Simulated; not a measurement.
Relaxed TiPbO3 (tetragonal-perovskite type, space group P4mm):

```
CELL_PARAMETERS angstrom
      3.83878     0.00000     0.00000
      0.00000     3.83878     0.00000
      0.00000     0.00000     4.78233
ATOMIC_POSITIONS crystal
  Ti 0.50000 0.50000 0.48112
  Pb 0.00000 0.00000 0.04010
  O  0.50000 0.50000 0.84495
  O  0.50000 0.00000 0.36991
  O  0.00000 0.50000 0.36991
```

Calculation: PBE (plane waves to 420 eV, PAW, scalar-relativistic). k mesh 7×7×6 (Γ-centred), Fermi-Dirac smearing 0.05 eV. Spin-orbit coupling is left out, though Pb is heavy. TiPbO3 is run without spin polarisation. TiPbO3 was relaxed with its symmetry unable to fall.

One atom of the cell was then moved (with its periodic images), all else fixed, and the forces (eV/Å) came out as:

| atom | Fx | Fy | Fz |
|---|---|---|---|
| Ti1 | 0.000 | 0.000 | 0.348 |
| Pb2 | 0.000 | 0.000 | 0.145 |
| O3 | 0.000 | 0.000 | 0.476 |
| O4 | 0.000 | 0.000 | -0.739 |
| O5 | 0.000 | 0.000 | -0.229 |

Task: Which atom was moved, and by which vector (Å)?

Result: O4, by (0.00, 0.00, 0.15), 0.15 Å in all.

(A displaced cell: forces are minus the slopes of the energy, force constants its curvatures, and phonons follow from these.)
